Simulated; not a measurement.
Al3Ni2 (La2O3 or Ni2Al3 type, P-3m1) is relaxed with the unnamed program at the PBEsol level (PAW). What lattice parameters of the conventional cell result?

a = 4.005 Å, c = 4.855 Å.

Give the free coordinates with the occupied sites.

In one choice of origin and axes:

| atom | site | symmetry | x | y | z |
|---|---|---|---|---|---|
| Al | 1a | -3m. | 0.0000 | 0.0000 | 0.0000 |
| Al | 2d | 3m. | 0.6667 | 0.3333 | 0.3523 |
| Ni | 2d | 3m. | 0.3333 | 0.6667 | 0.1456 |

The first step of the workflow began from a Materials Project structure, measured or hypothetical; the Crystallography Open Database copy checked does not list it. Its standing as an ambient phase is unchecked. Symmetry was held in the PBEsol relaxation; of distortions, only those at the zone centre were tested. No spin polarisation was allowed. Axis ratios of metals converge slowly with the k-mesh, so a and c are less sure than the volume.

Potentials: the later of the program's two PAW sets.
